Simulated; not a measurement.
SrO2 (space group I4/mmm)

```
SrO2
1.0
   -1.73775     1.73775     3.23088
    1.73775    -1.73775     3.23088
    1.73775     1.73775    -3.23088
Sr O
1 2
Cartesian
  0.00000   0.00000   0.00000
  0.00000   0.00000   2.50140
  0.00000   0.00000   3.96036
```

The slice is a (001) plane (indices of the conventional cell) through the point (0.613, 0.613, 0.000) (fractional), spanned by u = [101] and v = [011] in vectors of this cell: u (3.48 Å) and v (3.48 Å, at 90° to u). It covers one period; positions are fractions (u, v).

These are LDA (plane waves to 420 eV, PAW, scalar-relativistic) values and carry that method's errors. k mesh 13×13×13. These are valence fields of a PAW run, semicore shells included where kept as valence: close to a nucleus they are smooth pseudo fields. SrO2 was relaxed with its symmetry unable to fall.

Question: Predict the map of the valence electron density on the slice.

Answer: 
```
|99998765433210000000123345678999|
|99998765432210000000122345678999|
|99987765432211000001122345677899|
|88877654432211000001122344567788|
|77776554332211111111122334556777|
|66665543322211111111122233455666|
|55554433222222222222222223344555|
|44444332222223333333222222334444|
|33333322222333444443332222233333|
|33222222223344445444433222222223|
|22222222233445555555443322222222|
|11111112234455566655544322111111|
|00011112334556666666554332111100|
|00000112344556666666554432110000|
|00000112344566666666654432110000|
|00000112345566667666655432110000|
|00000112344566666666654432110000|
|00000112344556666666554432110000|
|00011112334556666666554332111100|
|11111112234455566655544322111111|
|22222222233445555555443322222222|
|33222222223344445444433222222223|
|33333322222333444443332222233333|
|44444332222223333333222222334444|
|55554433222222222222222223344555|
|66665543322211111111122233455666|
|77776554332211111111122334556777|
|88877654432211000001122344567788|
|99987765432211000001122345677899|
|99998765432210000000122345678999|
|99998765433210000000123345678999|
|99998765433210000000123345678999|
```
Scale: ten equal steps from -1.31 (start of '0') to 0.88 (end of '9'), in the order '0123456789'. Values: log₁₀ of the valence density in e/Å³. The map has 32 points along u (one character each, u = 0 at the left) and 32 along v (v = 0 in the bottom row). The scale is logarithmic, as a density can span decades between atoms and voids.
